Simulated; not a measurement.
# RbCaZrF7 — Rb-85 NMR of the central transition

Cell: a Materials Project structure (computed, not necessarily an observed phase).

Space group Cmcm (No. 63); a = 6.9919, b = 11.3664, c = 8.6623 Å.

```
site  Wyckoff  site symmetry       x       y       z
  Rb       4a          2/m..  0.0000  0.0000  0.5000
  Ca       4c            m2m  0.5000  0.1906  0.7500
  Zr       4c            m2m  0.5000  0.8072  0.7500
  F7       4c            m2m  0.5000  0.9897  0.7500
  F9       8f            m..  0.5000  0.8000  0.5129
 F13       8g            ..m  0.1752  0.1532  0.7500
 F17       8g            ..m  0.7936  0.8575  0.7500
```

One atom of each set is listed; the run and its k-mesh use a cell of 20 atoms with edges of 6.67, 6.67, 8.66 Å.

Computed with an electronic-structure code: DFT, r2SCAN, plane waves and PAW, scalar-relativistic, 500 eV cutoff, Γ-centred 4×4×3 k-points, Fermi–Dirac smearing 0.02 eV.

Rb-85 has I = 5/2 and Q = 276.0 mb (Pyykkö 2018); at 14.1 T its Larmor frequency is ν₀ = 58.2 MHz. Only the quadrupole interaction is simulated: positions count from each site's isotropic chemical shift, and shift anisotropy, dipolar and J coupling are left out.

Simulated pattern of one Rb site (static powder, Gaussian broadening 20 kHz):

```json
{"offset (kHz)": "-386.9", "height": "0"}
{"offset (kHz)": "-371.4", "height": "1"}
{"offset (kHz)": "-356.0", "height": "13"}
{"offset (kHz)": "-340.6", "height": "35"}
{"offset (kHz)": "-325.2", "height": "40"}
{"offset (kHz)": "-309.7", "height": "42"}
{"offset (kHz)": "-294.3", "height": "43"}
{"offset (kHz)": "-278.9", "height": "45"}
{"offset (kHz)": "-263.5", "height": "47"}
{"offset (kHz)": "-248.0", "height": "48"}
{"offset (kHz)": "-232.6", "height": "51"}
{"offset (kHz)": "-217.2", "height": "53"}
{"offset (kHz)": "-201.7", "height": "56"}
{"offset (kHz)": "-186.3", "height": "60"}
{"offset (kHz)": "-170.9", "height": "64"}
{"offset (kHz)": "-155.5", "height": "71"}
{"offset (kHz)": "-140.0", "height": "83"}
{"offset (kHz)": "-124.6", "height": "99"}
{"offset (kHz)": "-109.2", "height": "90"}
{"offset (kHz)": "-93.7", "height": "77"}
{"offset (kHz)": "-78.3", "height": "71"}
{"offset (kHz)": "-62.9", "height": "68"}
{"offset (kHz)": "-47.5", "height": "66"}
{"offset (kHz)": "-32.0", "height": "65"}
{"offset (kHz)": "-16.6", "height": "65"}
{"offset (kHz)": "-1.2", "height": "65"}
{"offset (kHz)": "14.2", "height": "59"}
{"offset (kHz)": "29.7", "height": "56"}
{"offset (kHz)": "45.1", "height": "60"}
{"offset (kHz)": "60.5", "height": "69"}
{"offset (kHz)": "76.0", "height": "89"}
{"offset (kHz)": "91.4", "height": "100"}
{"offset (kHz)": "106.8", "height": "63"}
{"offset (kHz)": "122.2", "height": "47"}
{"offset (kHz)": "137.7", "height": "42"}
{"offset (kHz)": "153.1", "height": "39"}
{"offset (kHz)": "168.5", "height": "32"}
{"offset (kHz)": "184.0", "height": "12"}
{"offset (kHz)": "199.4", "height": "1"}
{"offset (kHz)": "214.8", "height": "0"}
```

Problem. Which |C_Q| and η does the pattern imply?

Solution. The pattern spans 532 kHz before broadening and its centre of gravity is at -76.7 kHz, which fixes P_Q; the places of the horns and steps fix η. That gives P_Q = 27.3 MHz, |C_Q| = 26.3 MHz and η = 0.48. The sign of C_Q can't be read from the pattern.

The largest force is 0.4 eV/Å, so the atoms aren't at the calculated equilibrium and relaxing them would move these values. Without spin–orbit coupling (the program notes it for Rb) the gradients can shift by some per cent, and by up to a factor of two, as the program warns.

The run took 96 s of wall time (97 s of CPU time) and 1.4 GiB at its peak, on 1 thread of Arm Neoverse V2 (aarch64; 8 cores open to the job, memory cap 2.5 GiB, no GPU), a shared host with a load of 0.3 a core.
